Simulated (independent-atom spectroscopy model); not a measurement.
Calculated thin-foil intensities (RBEB ionisation, xraylib yields and rates) for an ideal detector. Only a fixed set of main lines is modelled (Kα, Kβ; from Sc Lℓ, Lη, Lα, Lβ1-4,6,15, Lγ1-3; from Gd Mα and Mβ, which are rough), and Siegbahn partners within 80 eV are merged at their weighted mean. Lines under 0.5 % are left out. Conditions: 80 keV beam, spectrum up to 10 keV.

**Question.** Every element of the compound shows at least one peak. Which elements are present, and in what ratio?

```
energy (keV)  relative intensity
       1.037                 3.0
       1.068                 1.1
       1.188                61.2
       1.219                25.9
       1.291                 3.3
       3.954                 3.9
       4.331                 1.2
       4.465               100.0
       4.827                44.1
       4.897                17.3
       4.994                0.87
       5.157                15.8
       5.531                 7.1
       5.804                 4.0
       9.876                40.6
```

In this model the signal per atom, relative to the largest, is 1.00 for the peak at 1.188, 0.817 for the peak at 4.465.

**Answer.** Ba₂Ge. Assignments: 1.037 Ge Lℓ, 1.068 Ge Lη, 1.188 Ge Lα1,2, 1.219 Ge Lβ1, 1.291 Ge Lβ3,4, 3.954 Ba Lℓ, 4.331 Ba Lη, 4.465 Ba Lα1,2, 4.827 Ba Lβ1, 4.897 Ba Lβ3,4, 4.994 Ba Lβ6, 5.157 Ba Lβ2,15, 5.531 Ba Lγ1, 5.804 Ba Lγ2,3, 9.876 Ge Kα1,2. Intensity over signal per atom gives Ge 61.2/1.00 ≈ 61, Ba 100.0/0.817 ≈ 120, in the ratio 1 : 2.
